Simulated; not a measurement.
Total density of states per atom from r²SCAN+D4 (plane waves, PAW), in 0.25 eV bins, energy from the Fermi level:

```
E (eV) | states/eV/atom
    -7.85 | ######### 0.31
    -7.60 | ######### 0.31
    -7.35 | ######### 0.31
    -7.10 | ######### 0.31
    -6.85 | ######### 0.32
    -6.60 | ########## 0.32
    -6.35 | ########## 0.32
    -6.10 | ########## 0.33
    -5.85 | ########## 0.34
    -5.60 | ########### 0.37
    -5.35 | ############### 0.49
    -5.10 | ########## 0.33
    -4.85 | ####### 0.24
    -4.60 | ##### 0.18
    -4.35 | #### 0.14
    -4.10 | ## 0.08
    -3.85 | ####### 0.22
    -3.60 | ####### 0.24
    -3.35 | ######## 0.25
    -3.10 | ######## 0.28
    -2.85 | ######### 0.30
    -2.60 | ########### 0.37
    -2.35 | #################### 0.67
    -2.10 | ##################### 0.72
    -1.85 | ################### 0.62
    -1.60 | ################## 0.60
    -1.35 | ################## 0.62
    -1.10 | ################## 0.62
    -0.85 | ################### 0.63
    -0.60 | ################### 0.63
    -0.35 | #################### 0.67
    -0.10 | #################### 0.66
     0.15 | ################## 0.59
     0.40 | #################### 0.66
     0.65 | ##################### 0.72
     0.90 | ###################### 0.72
     1.15 | ##################### 0.71
     1.40 | ####################### 0.78
     1.65 | ########################### 0.90
     1.90 | ############################## 1.00
     2.15 | ##################### 0.70
     2.40 | #################### 0.65
     2.65 | ################## 0.59
     2.90 | ############ 0.41
     3.15 | ########## 0.33
     3.40 | ################### 0.62
     3.65 | ##################### 0.71
     3.90 | ######################## 0.80
     4.15 | ################# 0.57
```

Question: Which of these materials gives this?
A) Mg, flat triangular-type layer
B) Sn, flat triangular-type layer
C) In, flat triangular-type layer
D) Al, flat triangular-type layer

Answer: B, Sn, flat triangular-type layer

Space group P6/mmm (flat triangular-type). The layer was typed in or built on a layer type; whether it exists free-standing was not checked. It is flat by the symmetry kept. The cell was relaxed with r²SCAN+D4 under the symmetry of its start; whether a distortion lowers the energy is not shown. The pairwise dispersion correction was not fitted to metals. Spin–orbit coupling is left out wherever it is not named.

Potentials: the later of the program's two PAW sets.
